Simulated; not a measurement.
Consider the following.

Si:
Space group Fd-3m, origin choice 1 (No. 227); a = b = c = 5.4335 Å, α = β = γ = 90.00°

```csv
atom,site,symmetry,x,y,z
Si,8a,-43m,0.0000,0.0000,0.0000
```
(The calculation used a cell of 2 atoms; values per cell refer to that cell.)

This is the PBEsol-relaxed structure.

Problem. All from PBEsol in a plane-wave PAW code, unless another level is named. Give the band gap.

Solution. 0.46 eV (indirect).

Problem. What about the valence-band maximum?

Solution. at Γ.

Problem. And the conduction-band minimum?

Solution. on the Γ–X line, 84 % of the way from Γ (6 equivalent valleys).

Symmetry was held in the PBEsol relaxation.

Potentials: the earlier of the program's two PAW sets. The files were generated under PBE; for other functionals the program regenerates the frozen cores, and for LDA and PBEsol the local potential too.
